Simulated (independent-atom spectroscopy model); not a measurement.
**X-ray reflectivity of La / AlAs / La₂O₃ / GaN**

Simulated: specular X-ray reflectivity by Parratt recursion with Névot-Croce roughness and Henke factors; no beam divergence or background; θ is the grazing angle of incidence, not 2θ. Photon energy 8047.8 eV; layers from the top.

```csv
layer,density (g/cm³),thickness (nm),roughness of its top (nm)
La,5.66,16.8,0.97
AlAs,3.26,12.5,0.28
La₂O₃,5.9,28.4,0.21
GaN,6.15,substrate,0.59
```

(θ (°), log₁₀ R): (0.070, -0.04), (0.090, -0.05), (0.110, -0.06), (0.130, -0.07), (0.150, -0.09), (0.170, -0.10), (0.190, -0.12), (0.210, -0.14), (0.230, -0.17), (0.250, -0.22), (0.270, -0.29), (0.290, -0.44), (0.310, -0.38), (0.330, -0.55), (0.350, -0.92), (0.370, -1.34), (0.390, -1.49), (0.410, -1.42), (0.430, -1.54), (0.450, -1.93), (0.470, -1.97), (0.490, -1.86), (0.510, -1.75), (0.530, -1.69), (0.550, -1.83), (0.570, -2.23), (0.590, -2.94), (0.610, -3.60), (0.630, -2.93), (0.650, -2.47), (0.670, -2.36), (0.690, -2.52), (0.710, -2.83), (0.730, -2.99), (0.750, -3.04), (0.770, -3.05), (0.790, -2.90), (0.810, -2.87), (0.830, -3.10), (0.850, -3.77), (0.870, -5.14), (0.890, -3.86), (0.910, -3.36), (0.930, -3.08), (0.950, -2.99), (0.970, -3.12), (0.990, -3.45), (1.010, -3.91), (1.030, -4.37), (1.050, -4.95)

The reflectivity stays below one half from 0.29° on. Away from its ends the grid shows 6 minima deeper than 0.02 in log₁₀ R, and log₁₀ R is -4.9 at 1.05°. Above the critical angle this step would barely resolve the fastest fringes.
